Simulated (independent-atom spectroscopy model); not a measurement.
Simulated primary fluorescence of a thick homogeneous sample (Sherman equation, xraylib cascade cross sections); no secondary enhancement or detector response. Only a fixed set of main lines is modelled (Kα, Kβ; from Sc Lℓ, Lη, Lα, Lβ1-4,6,15, Lγ1-3; from Gd Mα and Mβ, which are rough), and Siegbahn partners within 80 eV are merged at their weighted mean. Lines under 1 keV or 0.3 % are left out. Conditions: 8.048 keV photons, incidence 45°, take-off 45° from the surface.

Question: Every element of the compound shows at least one peak. Which elements are present, and in what ratio?

```tsv
energy (keV)	relative intensity
1.482	0.96
1.542	0.43
1.694	30.4
1.752	15.4
1.823	2.7
2.051	0.33
2.121	100.0
2.203	64.1
```

Answer: RbAu. Assignments: 1.482 Rb Lℓ, 1.542 Rb Lη, 1.694 Rb Lα1,2, 1.752 Rb Lβ1, 1.823 Rb Lβ3,4, 2.051 Rb Lγ2,3, 2.121 Au Mα1,2, 2.203 Au Mβ. In a thick sample the intensity ratios also depend on absorption in the matrix, so the composition follows only by matching a full calculation.
